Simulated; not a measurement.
The relaxed structure here is a generated cell of Co2Si: the first start was made by placing the elements on the sites of a structure type, and the end was not matched to a known phase here, so it may be hypothetical.

A relaxed structure of Co$_{2}$Si. These are r2SCAN (plane waves to 500 eV, PAW, scalar-relativistic) values and carry that method's errors.

```xyz
3
Lattice="3.9118 0.0000 0.0000 -1.9559 3.3877 0.0000 0.0000 0.0000 2.4764" Properties=species:S:1:pos:R:3 pbc="T T T"
Si     0.0000     0.0000     0.0000
Co     0.0000     2.2585     1.2382
Co     1.9559     1.1292     1.2382
```

Task: Determine the symmetry and give the standard cell with its independent sites.

Result: Space group P6/mmm (No. 191); a = b = 3.9118 Å, c = 2.4764 Å, α = β = 90.00°, γ = 120.00°

| atom | site | symmetry | x | y | z |
|---|---|---|---|---|---|
| Si | 1a | 6/mmm | 0.0000 | 0.0000 | 0.0000 |
| Co | 2d | -6m2 | 0.3333 | 0.6667 | 0.5000 |

Task: Give the shortest distances between elements (the closest pairs, up to four, under 3.6 Å).

Result: Co–Co 2.26 Å; Si–Si 2.48 Å; Co–Si 2.58 Å.

```yaml
volume_per_atom: 10.94 Å³
band_gap: zero (metallic)
Density of states at the Fermi level: about 0.88 states/eV/atom (0.05 eV Fermi–Dirac broadening, 14×14×19 k-mesh)
magnetic_moment: net 0.92 μB/atom, ferromagnetic
```

Spin state reached: ferromagnetic (net 0.92 μB/atom), from parallel starting moments; other spin orders were not run from this start. r2SCAN tends to overstate moments in metals.

The run could not lose the symmetry of its start: the end is stationary, and may be a saddle point rather than a minimum.

All atoms sit on sites fixed by symmetry, so only the cell could relax.
